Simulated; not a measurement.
TaC:
```
CELL_PARAMETERS angstrom
      2.76822     0.00000     0.00000
      0.00000     2.76822     0.00000
      0.00000     0.00000     2.76822
ATOMIC_POSITIONS crystal
  Ta 0.00000 0.00000 0.00000
  C  0.50000 0.50000 0.50000
```

This is the PBEsol-relaxed structure.

Task: All from PBEsol in a plane-wave PAW code, unless another level is named. Estimate the electronic character.

Result: metallic (no gap).

Task: Predict the formation energy from the elements (no fitted shifts).

Result: 0.35 eV/atom.

Task: What about the density of states at the Fermi level?

Result: 0.49 states/eV per atom (mean over ±0.08 eV).

Space group Pm-3m (CsCl type). A made-up cell: these elements were put on the sites of a structure type; neither database checked (COD, Materials Project) lists it. It is not the phase usual at ambient conditions (space group No. 225). Symmetry was held in the PBEsol relaxation. At this level the phase is mechanically unstable. The run is not spin-polarised. The references are the lowest solids computed at this level, not always the standard phases. Scalar-relativistic: spin–orbit coupling is off unless named, which matters more the heavier the elements.

Potentials: the earlier of the program's two PAW sets. The files were generated under PBE; for other functionals the program regenerates the frozen cores, and for LDA and PBEsol the local potential too.
